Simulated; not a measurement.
The relaxed structure here is a generated cell of Au: the first start was made by placing the elements on the sites of a structure type, and the end was not matched to a known phase here, so it may be hypothetical. Known forms of Au include space group No. 225.

The end point of a relaxation of Au. Space group Fd-3m (No. 227), diamond type. Computed with r2SCAN (plane waves to 500 eV, PAW, scalar-relativistic).

```cif
data_Au8
_chemical_formula_sum 'Au8'
_space_group_name_H-M_alt 'Fd-3m :1'
_space_group_IT_number 227
_space_group_name_Hall 'F 4d 2 3 -1d'
_cell_length_a 6.07549
_cell_length_b 6.07549
_cell_length_c 6.07549
_cell_angle_alpha 90.000
_cell_angle_beta 90.000
_cell_angle_gamma 90.000
loop_
_atom_site_label
_atom_site_type_symbol
_atom_site_symmetry_multiplicity
_atom_site_Wyckoff_symbol
_atom_site_fract_x
_atom_site_fract_y
_atom_site_fract_z
_atom_site_occupancy
Au1 Au 8 a 0.00000 0.00000 0.00000 1
```
(The calculation used a cell of 2 atoms; values per cell refer to that cell.)

* **Volume per atom**: 28.03 Å³
* **Density**: 11.67 g/cm³
* **Band gap**: no gap (metallic)
* **Density of states at the Fermi level**: about 0.34 states/eV/atom (0.05 eV Fermi–Dirac broadening, 13×13×13 k-mesh)
* **Shortest distances**: Au–Au 2.63 Å
* **k-mesh**: 13×13×13

No spin polarisation in the result.

The run could not lower the symmetry of its start; a shaken copy of this end point relaxes with r2SCAN to Fm-3m (No. 225), 0.80 eV/atom lower.
